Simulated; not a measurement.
Space group P6₄22 (No. 181); a = b = 3.279 Å, c = 6.995 Å, α = β = 90.00°, γ = 120.00°

| atom | site | symmetry | x | y | z |
|---|---|---|---|---|---|
| B | 3c | 222 | 0.5000 | 0.0000 | 0.0000 |
| P | 3d | 222 | 0.5000 | 0.0000 | 0.5000 |

Q: Which lines does a powder of this crystal give with Co Kα radiation (λ = 1.79026 Å)?

A: Simulated powder pattern, Co Kα, λ = 1.79026 Å (kinematic, ideal powder, no thermal factors, no anomalous dispersion; the 30 strongest lines at most, above 1 %, up to 2θ = 90°):

```tsv
2θ (°)	d (Å)	I/Imax (%)	hkl
36.75	2.839	29	(1 0 -1 0)
39.78	2.631	61	(1 0 -1 1)
45.15	2.332	16	(0003)
47.91	2.204	100	(1 0 -1 2)
59.57	1.802	4.8	(1 0 -1 3)
66.19	1.639	4.5	(1 1 -2 0)
68.22	1.596	13	(1 1 -2 1)
73.90	1.489	26	(1 0 -1 4)
74.17	1.484	26	(1 1 -2 2)
78.17	1.420	25	(2 0 -2 0)
83.74	1.341	2.0	(1 1 -2 3)
```

The structure was relaxed: PBE, not spin-polarised, no dispersion term. The cell is a decorated prototype, which may or may not be a known phase. Analysis: spglib and pymatgen, 0.01 Å.
